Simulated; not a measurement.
# Lu and Sc sharing the Lu sites of LuInNi4

Computed with a plane-wave PAW code (scalar-relativistic, PAW set soft_2): PBE, no spin polarisation, 420 eV cutoff, k-mesh 4×4×4.

End member LuInNi4, relaxed:

```
In Lu Ni
1.0
     0.00000    0.00000    7.00445
     0.00000   -7.00445    0.00000
     7.00445    0.00000    0.00000
In Lu Ni
4 4 16
Direct
  0.25000 0.25000 0.75000
  0.25000 0.75000 0.25000
  0.75000 0.25000 0.25000
  0.75000 0.75000 0.75000
  0.50000 0.00000 0.00000
  0.50000 0.50000 0.50000
  0.00000 0.00000 0.50000
  0.00000 0.50000 0.00000
  0.87568 0.87568 0.12432
  0.87568 0.37568 0.62432
  0.37568 0.87568 0.62432
  0.37568 0.37568 0.12432
  0.62432 0.62432 0.12432
  0.62432 0.12432 0.62432
  0.12432 0.62432 0.62432
  0.12432 0.12432 0.12432
  0.87568 0.62432 0.37568
  0.87568 0.12432 0.87568
  0.37568 0.62432 0.87568
  0.37568 0.12432 0.37568
  0.62432 0.87568 0.37568
  0.62432 0.37568 0.87568
  0.12432 0.87568 0.87568
  0.12432 0.37568 0.37568
```

The end members, relaxed in this structure: Lu: 14.32 Å³ an atom; Sc: 13.75 Å³ an atom. The 4 Lu sites of a small cell are then shared in one or more ways, and cell and atoms relax.

| sites taken | mixing energy (meV a mixed site) | volume (Å³ an atom) | volume over the mean of the ends (%) |
| --- | --- | --- | --- |
| 1 Lu, 3 Sc | 3.6 | 13.90 | 0.1 |
| 2 Lu, 2 Sc | 4.5 | 14.04 | 0.1 |
| 3 Lu, 1 Sc | 3.1 | 14.18 | 0.0 |

Mixing costs or gains less than 20 meV a site, which is within the noise of k mesh and relaxation, so the sign isn't settled. Ideal mixing entropy is worth up to 18 meV a site at 300 K and 60 meV at 1000 K, so the crystal should mix when hot.

One relaxed mixed cell (LuScIn2Ni8):

```
mixed
1.0
     0.0002   -0.0020    6.9620
    -0.0012   -6.9582    0.0020
     6.9582    0.0012    0.0002
In Sc Lu Ni
4 2 2 16
Direct
  0.2555 0.2501 0.7497
  0.2555 0.7501 0.2495
  0.7434 0.2502 0.2495
  0.7436 0.7503 0.7494
  0.4995 0.0000 0.9995
  0.4996 0.5001 0.4996
  0.9995 0.0002 0.4996
  0.9994 0.5002 0.9996
  0.8730 0.8767 0.1232
  0.8732 0.3765 0.6230
  0.3765 0.8749 0.6250
  0.3770 0.3748 0.1249
  0.6225 0.6255 0.1249
  0.6222 0.1256 0.6248
  0.1261 0.6235 0.6231
  0.1260 0.1238 0.1229
  0.8731 0.6238 0.3761
  0.8729 0.1237 0.8760
  0.3768 0.6255 0.8743
  0.3766 0.1254 0.3742
  0.6222 0.8749 0.3744
  0.6225 0.3750 0.8740
  0.1258 0.8764 0.8760
  0.1261 0.3767 0.3759
```

Caveats: a metal with Cr, Mn, Fe, Co or Ni was run without spin, and may be magnetic; a small cell repeats its arrangement periodically, so this isn't a truly random crystal; the end members kept the symmetry of the structure while the mixed cells were free to distort, which can lower these; an end member made by putting another element on the site need not exist, and other phases weren't compared.

Wall time of the runs, where recorded: PBE single point (2 runs, 24 atoms), 20 to 25 s each; PBE cell relaxation (5 runs, 6 to 24 atoms), 9.9 s to 8.7 min each. They ran on 8 threads of Arm Neoverse V1. Launch command: `dft run input.yaml --threads 8 --pin off --max-ram 14336MiB --backend cpu --events-out ev --progress --plain --runs-dir out`. The times give a sense of scale, and aren't a controlled comparison. The hosts were shared with other jobs. The program was a development build.
